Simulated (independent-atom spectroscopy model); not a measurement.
Calculated for a thin film: kinematic factor at the mean atomic weight, Rutherford cross section in the laboratory frame with L'Ecuyer screening, area = atoms × cross section. Energy loss, isotope splitting and nuclear resonances are left out, resolution is ideal, and atoms about as light as the ion give no peak. Conditions: 1.5 MeV ⁴He ions, scattering angle 160°.

Q: Which composition gives this spectrum?

| energy (keV) | relative intensity |
| --- | --- |
| 1211 | 24.2 |
| 1296 | 100.0 |
| 1354 | 93.4 |

In this model the signal per atom, relative to the largest, is 0.259 for the peak at 1211, 0.535 for the peak at 1296, 1.00 for the peak at 1354.

A. Eu₂Ge₂Pd
B. EuGePd₂
C. EuGe₃Pd
D. EuGePd

A: B. Assignments: 1211 Ge, 1296 Pd, 1354 Eu. Intensity over signal per atom gives Ge 24.2/0.259 ≈ 93, Pd 100.0/0.535 ≈ 190, Eu 93.4/1.00 ≈ 93, in the ratio 1 : 2 : 1.
